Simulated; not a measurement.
Computed properties of ReB2

ReB₂:
```
ReB2
1.0
    2.93223     0.00000     0.00000
   -1.46611     2.53938     0.00000
    0.00000     0.00000     3.47946
Re B
1 2
Direct
  0.00000   0.00000   0.00000
  0.33333   0.66667   0.50000
  0.66667   0.33333   0.50000
```

Space group P6/mmm (No. 191); conventional cell a = 2.932 Å, b = 2.932 Å, c = 3.479 Å, α = 90.00°, β = 90.00°, γ = 120.00°.

Method: DFT-r²SCAN with PAW potentials. Structure relaxed to zero pressure with the same functional. Other levels are named where they apply.

### Cell and energy

| Quantity | Value |
|---|---|
| Volume per atom | 8.64 Å³ |
| Density | 13.32 g/cm³ |
| Formation energy from the elements (no fitted shifts) | 0.23 eV/atom |

### Electronic structure

| Item | Value |
|---|---|
| Electronic character | metallic (no gap) |
| Density of states at the Fermi level | 0.31 states/eV per atom (mean over ±0.08 eV) |
| Gap with spin–orbit coupling | none (metallic) |

### Mechanics

| Quantity | Value |
|---|---|
| Bulk modulus (Birch–Murnaghan fit) | 335 GPa |
| Pressure derivative B′ | 4.2 |
| Elastic constants (relaxed ions, GPa) | C11 = 671, C12 = 216, C13 = 174, C33 = 577, C44 = 12.0 |
| Mechanical stability | stable (all eigenvalues of C positive) |

### Charges

| Quantity | Result |
|---|---|
| Bader charges | Re +0.74, B -0.37 e |

A made-up cell: these elements were put on the sites of a structure type; neither database checked (COD, Materials Project) lists it. COD files the formula under space group No. 194, so this cell is another polymorph or a model. Its standing as an ambient phase is unchecked. Symmetry was held in the r²SCAN relaxation; its stability against distortions is not shown here. No spin polarisation was allowed. As this level gives no gap, shear constants depend on the k-mesh and smearing (Fermi–Dirac, 0.1 eV here). On the denser mesh and wider smearing of the elastic run this cell carries a stress of 0.4 GPa. The references are the lowest solids computed at this level, not always the standard phases. Spin–orbit coupling is left out wherever it is not named.

Potentials: the earlier of the program's two PAW sets. The files were generated under PBE; for other functionals the program regenerates the frozen cores, and for LDA and PBEsol the local potential too.
